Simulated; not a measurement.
## Computed properties of B₂O₃

B₂O₃:
```yaml
crystal:
  lattice:
    - [4.34269, 0.00000, 0.00000]
    - [-2.17135, 3.76088, 0.00000]
    - [0.00000, 0.00000, 8.38895]
  atoms:
    - { symbol: B, position: [0.77036, 0.60264, 0.77532] }
    - { symbol: B, position: [0.39736, 0.16771, 0.10865] }
    - { symbol: B, position: [0.83229, 0.22964, 0.44198] }
    - { symbol: B, position: [0.60264, 0.77036, 0.22468] }
    - { symbol: B, position: [0.16771, 0.39736, 0.89135] }
    - { symbol: B, position: [0.22964, 0.83229, 0.55802] }
    - { symbol: O, position: [0.14369, 0.54573, 0.46201] }
    - { symbol: O, position: [0.45427, 0.59796, 0.79534] }
    - { symbol: O, position: [0.40204, 0.85631, 0.12867] }
    - { symbol: O, position: [0.54573, 0.14369, 0.53799] }
    - { symbol: O, position: [0.59796, 0.45427, 0.20466] }
    - { symbol: O, position: [0.85631, 0.40204, 0.87133] }
    - { symbol: O, position: [0.00000, 0.84016, 0.66667] }
    - { symbol: O, position: [0.15984, 0.15984, 0.00000] }
    - { symbol: O, position: [0.84016, 0.00000, 0.33333] }
```

Space group P3_121 (No. 152); conventional cell a = 4.3427 Å, b = 4.3427 Å, c = 8.3889 Å, α = 90.00°, β = 90.00°, γ = 120.00°.

Method: r²SCAN (plane waves, PAW). Geometry: relaxed at this level of theory. Other levels are named where they apply.

### Cell and energy

| Property | Result |
|---|---|
| Volume per atom | 9.13 Å³ |
| Density | 2.53 g/cm³ |
| Formation energy from the elements (no fitted shifts) | -2.52 eV/atom |

### Electronic structure

| Property | Result |
|---|---|
| Band gap | 7.35 eV (indirect) |
| Valence-band maximum | off the standard path, at k = (-0.115, 0.448, 0.427) |
| Conduction-band minimum | at A |
| Smallest direct gap on the standard path | 7.59 eV |
| Weight of the conduction-edge state by species (Voronoi cells) | B 67 %, O 33 % |
| Hole effective mass | 2.1, 3.4, 29 mₑ (principal values) |
| Weight of the valence-edge state by species (Voronoi cells) | O 93 %, B 7 % |
| HSE06 gap on the r²SCAN cell | 8.47 eV |

### Mechanics

| Quantity | Result |
|---|---|
| Bulk modulus (Birch–Murnaghan fit) | 42.5 GPa |
| Pressure derivative B′ | 8.0 |
| Elastic constants (relaxed ions, GPa) | C11 = 173, C12 = 45.9, C13 = 11.0, C14 = -13.8, C33 = 58.6, C44 = 47.5 |
| Mechanical stability | stable (all eigenvalues of C positive) |
| Hill bulk and shear moduli | 51.5 and 50.4 GPa |
| Young's modulus | 114 GPa |
| Poisson's ratio | 0.13 |
| Debye temperature from the elastic constants | 697 K |
| Piezoelectric stress constants (proper, relaxed ions, C/m²) | e11 = -0.20, e12 = e26 = 0.20, e14 = 0.09, e25 = -0.09 |

### Dielectric response

| Quantity | Result |
|---|---|
| Electronic dielectric constant ε∞ (DFPT) | 2.71 (xx = yy), 2.65 (zz) |
| Static dielectric constant ε0 (ions relaxed, cell fixed) | 4.94 (xx = yy), 4.76 (zz) |
| Born charges (a third of the trace) | B +2.47, O -1.65 to -1.64 e |

### Phonons

| Item | Result |
|---|---|
| Highest zone-centre frequency (without LO–TO term) | 1477 cm⁻¹ |
| Zone-centre stability | no imaginary mode at Γ |
| Dynamical stability on the path | stable (no imaginary branch) |
| Zero-point energy | 133.0 meV/atom |
| Vibrational entropy at 300 K | 10.9 J/(K·mol of atoms) |

### Charges

| Item | Value |
|---|---|
| Bader charges | B +2.45, O -1.64 to -1.63 e |

The first step of the workflow began from a Materials Project structure, measured or hypothetical; the Crystallography Open Database files this formula in space group No. 152, but the cells were not matched. Its standing as an ambient phase is unchecked. The r²SCAN relaxation kept the symmetry of its start. The references are the lowest solids computed at this level, not always the standard phases (solids in place of the gases).

Potentials: the earlier of the program's two PAW sets. The files were generated under PBE; for other functionals the program regenerates the frozen cores, and for LDA and PBEsol the local potential too.
